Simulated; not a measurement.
### Question
Free-standing sheets of Se, α-tellurene (1T)-type layer and SnC2, buckled pentagonal (penta-graphene)-type layer are relaxed with DFT-PBE with PAW potentials. Aligned at the vacuum level, what band offsets and what type of junction result?

### Answer
Se: VBM -5.65, CBM -4.95 eV; SnC2: VBM -4.10, CBM -3.35 eV. Valence offset 1.55 eV (SnC2 higher), conduction offset 1.60 eV (Se lower): type III (broken gap).

Natural alignment of Kohn–Sham levels: no interface dipole, strain or quasiparticle shift.

All cells were relaxed under the symmetry of their starts (and spin orders); stability against distortions was not tested throughout. Spin–orbit coupling is left out wherever it is not named. Constructed layers (a layer type filled with these elements): Se, α-tellurene (1T)-type layer; SnC2, buckled pentagonal (penta-graphene)-type layer.

Potentials: the later of the program's two PAW sets.
